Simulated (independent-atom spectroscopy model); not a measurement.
Simulated: angle-resolved photoelectron peak ratio of a uniform film on a substrate, with effective attenuation lengths from TPP-2M inelastic mean free paths (nominal band gaps) corrected for elastic scattering by the single-scattering albedo, Dirac-Hartree-Slater cross sections, magic-angle geometry in the dipole approximation. Angles are from the surface normal. Film CuO (6.11 g/cm³) on InP (4.81 g/cm³), photon energy 1486.7 eV, peaks Cu 2p3/2 (film) and In 3d5/2 (substrate).

Attenuation lengths: 0.947 nm for the film peak in the film, 1.60 nm for the substrate peak in the film and 1.98 nm in the substrate.

Q: The model is R = R∞·[1 − exp(−d/(L_f cos θ))]/exp(−d/(L_s cos θ)), with L_f and L_s the lengths of the film and substrate peaks in the film, and R∞ = 1.416 the ratio of the two bulk signals. How thick is the film?

| emission angle (°) | film/substrate ratio |
| --- | --- |
| 0 | 0.512 |
| 10 | 0.520 |
| 20 | 0.546 |
| 30 | 0.595 |
| 40 | 0.677 |
| 45 | 0.737 |
| 50 | 0.816 |
| 55 | 0.923 |

A: d = 0.33 nm. At normal emission 1 − exp(−d/L_f) = 0.294 and exp(−d/L_s) = 0.814, which gives R ≈ 0.512.
